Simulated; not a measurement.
Sc2F2N:
```yaml
crystal:
  lattice:
    - [3.13256, 0.00000, 0.00000]
    - [-1.56628, 2.71288, 0.00000]
    - [0.00000, 0.00000, 37.00000]
  atoms:
    - { symbol: F, position: [0.00000, 0.00000, 0.43071] }
    - { symbol: Sc, position: [0.66667, 0.33333, 0.46549] }
    - { symbol: N, position: [0.00000, 0.00000, 0.50000] }
    - { symbol: Sc, position: [0.33333, 0.66667, 0.53451] }
    - { symbol: F, position: [0.00000, 0.00000, 0.56929] }
```
The layer is periodic in x and y and isolated along z.

In-plane strain on the PBE-relaxed layer, atoms relaxed; DFT-PBE with PAW potentials. Strained cells keep their symmetry and size, so buckling under compression is not allowed; words on stability below refer to the unstrained layer.

```json
[
 {"strain x / y (%)": "-4 / -4", "ΔE (meV/atom)": "44.3", "tension xx (N/m)": "-11.25", "tension yy (N/m)": "-11.25", "thickness (Å)": "5.21", "work function (eV)": "5.14"},
 {"strain x / y (%)": "-2 / -2", "ΔE (meV/atom)": "?", "tension xx (N/m)": "?", "tension yy (N/m)": "?", "thickness (Å)": "?", "work function (eV)": "?"},
 {"strain x / y (%)": "-1 / 0", "ΔE (meV/atom)": "1.0", "tension xx (N/m)": "-1.89", "tension yy (N/m)": "-0.61", "thickness (Å)": "5.14", "work function (eV)": "5.04"},
 {"strain x / y (%)": "0 / 0", "ΔE (meV/atom)": "0.0", "tension xx (N/m)": "0.00", "tension yy (N/m)": "0.00", "thickness (Å)": "5.13", "work function (eV)": "5.03"},
 {"strain x / y (%)": "1 / 0", "ΔE (meV/atom)": "?", "tension xx (N/m)": "?", "tension yy (N/m)": "?", "thickness (Å)": "?", "work function (eV)": "?"},
 {"strain x / y (%)": "2 / 2", "ΔE (meV/atom)": "9.9", "tension xx (N/m)": "4.50", "tension yy (N/m)": "4.50", "thickness (Å)": "5.09", "work function (eV)": "5.00"},
 {"strain x / y (%)": "4 / 4", "ΔE (meV/atom)": "38.3", "tension xx (N/m)": "8.35", "tension yy (N/m)": "8.35", "thickness (Å)": "5.07", "work function (eV)": "5.00"}
]
```

Task: What belongs in the gaps?

Result: 
- -2 / -2, ΔE (meV/atom): 10.7
- -2 / -2, tension xx (N/m): -5.24
- -2 / -2, tension yy (N/m): -5.24
- -2 / -2, thickness (Å): 5.17
- -2 / -2, work function (eV): 5.08
- 1 / 0, ΔE (meV/atom): 1.0
- 1 / 0, tension xx (N/m): 1.78
- 1 / 0, tension yy (N/m): 0.58
- 1 / 0, thickness (Å): 5.12
- 1 / 0, work function (eV): 5.02

Space group P-3m1 (M2XT2 MXene (hcp sites)-type). The layer was typed in or built on a layer type; whether it exists free-standing was not checked. Symmetry was held in the PBE relaxation; its stability against distortions is not shown here. The runs were spin-polarised and kept small parallel moments on the Sc atoms, about 0.09 μB each in the unstrained layer.

Potentials: the later of the program's two PAW sets.
